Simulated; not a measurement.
Candidates compared on computed values. An acoustic mirror alternates quarter-wave layers of high and low impedance; the larger the ratio, the fewer layers.

bcc W serves as the reference. Each row is paired with the reference. Frequency 2 GHz, 3 pairs, polycrystalline averages.

Levels of theory: density: r²SCAN, relaxed cell; longitudinal speed: r²SCAN, elastic tensor, Hill average.

Runs started from generated or typed cells of the structure named: bcc W; NiSi2. No claim is made that these are known or stable phases: Ni3Ge (Cu3Au type). Magnetic states: Ni3Al ferromagnetic, as set for this run. Functionals of the SCAN family are commonly reported to give itinerant 3d magnets too large moments and volumes. Run without spin polarisation: Ni3Ge (Cu3Au type), NiSb, Ni3Si, NiSi2. Spin–orbit coupling is left out unless named.

| crystal | density (g/cm³) | v_l (km/s) |
|---|---|---|
| Ni3Ge (Cu3Au type) | 9.37 | 6.09 |
| NiSb (NiAs type) | 8.74 | 4.79 |
| bcc W, reference | 19.20 | 5.28 |
| Ni3Al (Cu3Au type) | 7.69 | 6.60 |
| Ni3Si (Cu3Au type) | 8.15 | 7.03 |
| NiSi2 (Fm-3m) | 4.89 | 7.04 |

Model: Z = ρ v_l; layer = v_l/4f; ratio = larger Z over smaller Z; isolation ≈ 20 × 3 × log₁₀(ratio), up to a constant set by the substrate.

Problem. Work out impedance, quarter wave, impedance ratio and isolation for Ni3Si.

Solution. 
- Z = 8.15 × 7.03 = 57.29 MRayl
- quarter wave: 7.03 km/s/(4 × 2 GHz) = 879 nm
- impedance ratio: larger of 57.29/101.38 and its inverse = 1.770
- isolation: 20 × 3 × log₁₀(1.770) = 15 dB

Problem. Put the candidates in order of impedance ratio, highest first.

Solution. The same steps for every row:

| crystal | impedance (MRayl) | quarter wave (nm) | impedance ratio | isolation (dB) |
|---|---|---|---|---|
| Ni3Ge (Cu3Au type) | 57.06 | 761 | 1.777 | 15 |
| NiSb (NiAs type) | 41.86 | 599 | 2.422 | 23 |
| bcc W, reference | 101.38 | 660 | 1.000 | 0 |
| Ni3Al (Cu3Au type) | 50.75 | 825 | 1.998 | 18 |
| Ni3Si (Cu3Au type) | 57.29 | 879 | 1.770 | 15 |
| NiSi2 (Fm-3m) | 34.43 | 880 | 2.945 | 28 |

Ranking by impedance ratio, highest first: NiSi2 (2.945 ± 0.093), NiSb (2.422 ± 0.077), Ni3Al (1.998 ± 0.063), Ni3Ge (Cu3Au type) (1.777 ± 0.056) ≈ Ni3Si (1.770 ± 0.056). The ± follows from allowances picked for this note (density 1 %, longitudinal speed 3 %), carried to first order and added in quadrature, each row's own inputs moving alone; ≈ joins neighbours closer than their two ± added in quadrature.

Sputtered films are textured or amorphous and softer than these crystals; shear waves need a mirror of their own. Where several phases of a formula are at hand, those over 0.1 eV/atom above the lowest were not drawn (by r²SCAN where it compared them, else by the largest value; a layered or molecular lowest phase counts only with a dispersion term); other phases could lie lower still. Rows are a sample by related chemistry or structure, familiar materials first, kept where one row at least reaches a ratio of 2.5. Limits of the draw: impedance over 8 MRayl; for moduli and speeds, an anisotropy index under 2.5, no layered crystals; no unfamiliar magnets, and cubic perovskites only if shown or known to be stable. As a rule kept out of such tables: 4f compounds, open-shell compounds run without a Hubbard term, cells found unstable in the tests at hand, cells close to a higher symmetry, and runs set to a pressure or over 12 % in volume from the crystal's fullest run.
